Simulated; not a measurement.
TiO2 in space group Pbcn (No. 60; Ti on 4c, O on 8d) under volume change, DFT-PBE with PAW potentials, shape and atoms relaxed at each volume.

```tsv
V (Å³/atom)	E − E(relaxed) (meV/atom)	P (GPa)	gap on the k-mesh (eV)
9.529	63.2	23.23	2.91
9.843	26.6	14.32	2.80
10.157	6.3	6.58	2.70
10.471	0.0	0.01	2.62
10.785	5.5	-5.42	2.55
11.099	20.4	-9.63	2.52
11.414	42.4	-12.55	2.54
```

**Question.** What does a third-order Birch–Murnaghan fit give for V₀, B₀ and B′?

**Answer.** V₀ = 10.47 Å³/atom, B₀ = 190 GPa, B′ = 5.6.

This is a known high-pressure phase of the composition, computed here without thermal motion, at the pressures in the table. Symmetry was held in the PBE relaxation; whether a distortion lowers the energy is not shown. The run is not spin-polarised.

Potentials: the later of the program's two PAW sets.
